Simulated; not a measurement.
# A run on SnO2 with Nb replacing Sn

```yaml
crystal:
  lattice:
    - [-4.738, 4.738, 3.1865]
    - [4.738, -4.738, 3.1865]
    - [4.738, 4.738, -3.1865]
  atoms:
    - { symbol: Nb, position: [0.0, 0.0, 0.0], spin: 1.0 }
    - { symbol: Sn, position: [0.5, 0.5, 0.0] }
    - { symbol: Sn, position: [0.5, 0.0, 0.5] }
    - { symbol: Sn, position: [0.0, 0.5, 0.5] }
    - { symbol: Sn, position: [0.5, 0.5, 0.5] }
    - { symbol: Sn, position: [0.0, 0.0, 0.5] }
    - { symbol: Sn, position: [0.0, 0.5, 0.0] }
    - { symbol: Sn, position: [0.5, 0.0, 0.0] }
    - { symbol: O, position: [0.15355, 0.15355, 0.3071] }
    - { symbol: O, position: [0.65355, 0.65355, 0.3071] }
    - { symbol: O, position: [0.65355, 0.15355, 0.8071] }
    - { symbol: O, position: [0.15355, 0.65355, 0.8071] }
    - { symbol: O, position: [0.65355, 0.34645, 0.5] }
    - { symbol: O, position: [0.15355, 0.84645, 0.5] }
    - { symbol: O, position: [0.15355, 0.34645, 0.0] }
    - { symbol: O, position: [0.65355, 0.84645, 0.0] }
    - { symbol: O, position: [0.34645, 0.34645, 0.6929] }
    - { symbol: O, position: [0.84645, 0.84645, 0.6929] }
    - { symbol: O, position: [0.84645, 0.34645, 0.1929] }
    - { symbol: O, position: [0.34645, 0.84645, 0.1929] }
    - { symbol: O, position: [0.34645, 0.65355, 0.5] }
    - { symbol: O, position: [0.84645, 0.15355, 0.5] }
    - { symbol: O, position: [0.84645, 0.65355, 0.0] }
    - { symbol: O, position: [0.34645, 0.15355, 0.0] }
magnetization:
  spin_polarized: true
kpoints:
  mp_grid: { grid: [4, 4, 4] }
scf:
  occupations: { method: fermi_dirac, width: 0.01 }
  max_iter: 100
hamiltonian:
  xc: pbe
  pseudopotentials: { kind: paw }
output:
  forces: true
  stress: true
  populations: true
  efg:
    quadrupole_moments_barn: { Nb: -0.32, Sn: -0.132, O: -0.02558 }
    contact_densities: true
basis:
  ecutwfc: "400 K"
```

The quadrupole moment typed for Sn is that of the 23.9 keV Mössbauer state of ¹¹⁹Sn; the ground state has I = 1/2 and no quadrupole moment.

```sh
dft run input.yaml --threads 4 --pin off --max-ram 8192MiB --backend cpu --events-out ev --progress --plain --runs-dir out
```

Task: Does this calculation finish, and if not, why?

Result: The program refused the input. The input holds a cutoff in the wrong unit. The program says:

```
Error: inconsistent input (basis.ecutwfc, kpoints): the smallest per-k basis holds n_pw = 0 plane waves (k-point 1, counted from 0 among those solved) but the deck needs at least 105 band(s) per channel, and no run solves more bands than the smallest per-k basis has plane waves; raise basis.ecutwfc until the smallest per-k basis, which caps the automatic band count, holds at least 105 plane waves
```

Against a sound input the change was `basis.ecutwfc`: not typed → 400 K; `scf.max_iter`: not typed → 100.

With the sound settings the run converges and gives V_zz (10²¹ V/m²) Nb 11.02 (η 0.85), Sn2 -4.35 (η 0.85), Sn3 5.46 (η 0.93), Sn5 6.22 (η 0.84), Sn7 -5.90 (η 0.81), O9 -7.21 (η 0.50), among others; a site carries the number of its first atom in the input. The defect repeats with the cell of 24 atoms, so it feels its images: sites between two images don't show the values beside a lone defect, and zeros or small values of η there can come from the images' arrangement. O and Sn carry a gradient in the pure host already, so the values there aren't the defect's effect alone. The defect cell has no gap above 0.1 eV on its mesh, so the values can hang on the smearing and the k-mesh. Without spin–orbit coupling (the program notes it for Nb and Sn) the gradients can shift by some per cent, and by up to a factor of two, as the program warns. The cell keeps the host's lattice, where the PBE pressure is 11 GPa. The run lost most of its start moments on Nb; a state with other moments may lie lower. The neighbours have not yet relaxed around the defect (largest force 1.3 eV/Å), so a real crystal will differ.
